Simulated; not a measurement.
ZrN4Si2:
```xyz
7
Lattice="3.0359 0.0000 0.0000 -1.5180 2.6292 0.0000 0.0000 0.0000 40.0000" Properties=species:S:1:pos:R:3 pbc="T T F"
N      0.0000     1.7528    16.5628
Si     1.5180     0.8764    17.0271
N      1.5180     0.8764    18.7645
Zr     0.0000     0.0000    20.0000
N      0.0000     1.7528    21.2355
Si     0.0000     1.7528    22.9729
N      1.5180     0.8764    23.4372
```
Free-standing layer in the xy plane with vacuum along z and no interaction between images.

In-plane strain on the r²SCAN+D4-relaxed layer, atoms relaxed; plane-wave PAW r²SCAN+D4. Band edges on the k-mesh, from the upper vacuum level. Strained cells keep their symmetry and size, so buckling under compression is not allowed; words on stability below refer to the unstrained layer.

```
strain x / y (%)  ΔE (meV/atom)  tension xx (N/m)  tension yy (N/m)  thickness (Å)  VBM (eV)  CBM (eV)
----------------  -------------  ----------------  ----------------  -------------  --------  --------
-4 / -4                    73.2            -27.88            -27.88           7.03     -6.39     -5.64
-2 / -2                     [?]               [?]               [?]            [?]       [?]       [?]
-1 / 0                      [?]               [?]               [?]            [?]       [?]       [?]
0 / 0                       0.0             -0.01             -0.01           6.87     -6.63     -5.25
1 / 0                       1.6              4.52              1.21           6.86     -6.63     -5.22
2 / 2                      16.0             10.78             10.78           6.80     -6.75     -5.16
4 / 4                      61.2             19.68             19.68           6.74     -6.87     -5.14
```

Task: Fill in the missing entries.

Result: 
- -1 / 0, ΔE (meV/atom): 1.7
- -1 / 0, tension xx (N/m): -4.80
- -1 / 0, tension yy (N/m): -1.26
- -1 / 0, thickness (Å): 6.89
- -1 / 0, VBM (eV): -6.57
- -1 / 0, CBM (eV): -5.28
- -2 / -2, ΔE (meV/atom): 17.5
- -2 / -2, tension xx (N/m): -12.84
- -2 / -2, tension yy (N/m): -12.84
- -2 / -2, thickness (Å): 6.95
- -2 / -2, VBM (eV): -6.50
- -2 / -2, CBM (eV): -5.40

Space group P-3m1 (MA2Z4 (octahedral core, outer Z over the far inner Z)-type). The layer was typed in or built on a layer type; whether it exists free-standing was not checked. Symmetry was held in the r²SCAN+D4 relaxation; whether a distortion lowers the energy is not shown. No spin polarisation was allowed. Scalar-relativistic: spin–orbit coupling is off unless named, which matters more the heavier the elements.

Potentials: the later of the program's two PAW sets.

Edges and masses are those of Kohn–Sham bands, whose gap is no quasiparticle gap.
